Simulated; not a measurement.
ZnSnO3:
```xyz
10
Lattice="2.6127 1.5084 4.6209 -2.6127 1.5084 4.6209 0.0000 -3.0169 4.6209" Properties=species:S:1:pos:R:3 pbc="T T T"
Zn     0.0000     0.0000     9.9164
Zn     0.0000     0.0000     2.9850
Sn     0.0000     0.0000    13.8288
Sn     0.0000     0.0000     6.8974
O     -1.0307     1.4747     5.9543
O      1.7925     0.1553     5.9543
O     -0.7618    -1.6300     5.9543
O      0.8202    -1.3532     8.2647
O      0.7618     1.3869     8.2647
O     -1.5820    -0.0337     8.2647
```

Relaxed with LDA (plane waves, PAW). Indices refer to the conventional cell of R3c, a = 5.2254 Å, b = 5.2254 Å, c = 13.8628 Å, α = 90.00°, β = 90.00°, γ = 120.00°.

Task: Simulate the powder diffraction pattern (Cu Kα, λ = 1.54184 Å; lines above 1 %) up to 2θ = 90°.

Result: Simulated powder pattern, Cu Kα, λ = 1.54184 Å (kinematic, ideal powder, no thermal factors, no anomalous dispersion; the 30 strongest lines at most, above 1 %, up to 2θ = 90°):

```
2θ (°)  d (Å)  I/Imax (%)                    hkl
------  -----  ----------  ---------------------
23.48   3.789          34             (0 1 -1 2)
32.54   2.751         100             (1 0 -1 4)
34.32   2.613          83             (1 1 -2 0)
38.98   2.310         3.1                 (0006)
39.63   2.274         6.5             (1 1 -2 3)
42.00   2.151         4.6             (2 0 -2 2)
48.02   1.895          39             (0 2 -2 4)
52.90   1.731          31             (1 1 -2 6)
55.32   1.661         5.0             (1 2 -3 2)
56.90   1.618          13             (0 1 -1 8)
60.35   1.534          36             (2 1 -3 4)
61.47   1.508          27             (3 0 -3 0)
68.16   1.376         6.7             (2 0 -2 8)
71.13   1.325         9.5            (1 0 -1 10)
72.33   1.306         9.7             (2 2 -4 0)
75.23   1.263         4.0  (0 3 -3 6)+(3 0 -3 6)
77.25   1.235         2.6             (3 1 -4 2)
78.59   1.217         9.1             (1 2 -3 8)
81.41   1.182         5.6            (0 2 -2 10)
81.58   1.180          13             (1 3 -4 4)
85.36   1.137         7.1             (2 2 -4 6)
87.33   1.117         1.2             (0 4 -4 2)
```

The LDA relaxation kept the symmetry of its start. Spin–orbit coupling is left out wherever it is not named.

Potentials: the later of the program's two PAW sets.
